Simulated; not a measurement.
This cell of Ta₂N (anti-CdI2 type) is off equilibrium:

```
CELL_PARAMETERS angstrom
      3.05015     0.00000     0.00000
     -1.52508     2.64151     0.00000
      0.00000     0.00000     4.79960
ATOMIC_POSITIONS crystal
  N  0.93115 0.00000 0.00000
  Ta 0.33333 0.66667 0.25532
  Ta 0.66667 0.33333 0.74468
```

Calculation: PBEsol-D3(BJ) (plane waves to 420 eV, PAW, scalar-relativistic). k mesh 14×14×8 (Γ-centred), Fermi-Dirac smearing 0.05 eV. E stands for the smeared free energy. Stress and pressure are positive under compression. With partly filled bands, energies and forces of such displacements shift with the k mesh and the smearing. Spin-orbit coupling is left out, though Ta is heavy. Ta2N is run without spin polarisation. Ta2N was placed on the CdI2 prototype; in this space group it isn't among the measured cells at hand, so whether it has been observed is unchecked. Ta2N was relaxed with its symmetry unable to fall. The PAW data are the program's earlier set.

Predict the force on every atom, in eV/Å.


```csv
atom,Fx,Fy,Fz
N1,3.259,0.000,0.000
Ta2,-1.630,-0.467,0.633
Ta3,-1.630,0.467,-0.633
```

Give the stress tensor in GPa and the pressure.


```
    6.2      0.0      0.0
    0.0      2.2     -3.4
    0.0     -3.4      5.7
```
The pressure, a third of the trace, is 4.7 GPa.

In it atom 1 sits (-0.210, 0.000, 0.000) Å away from its relaxed site. What is its energy relative to the relaxed cell?

341 meV/cell.

(For displaced atoms, the force is minus the slope of the energy, and its curvature is a force constant, which sets phonon frequencies.)
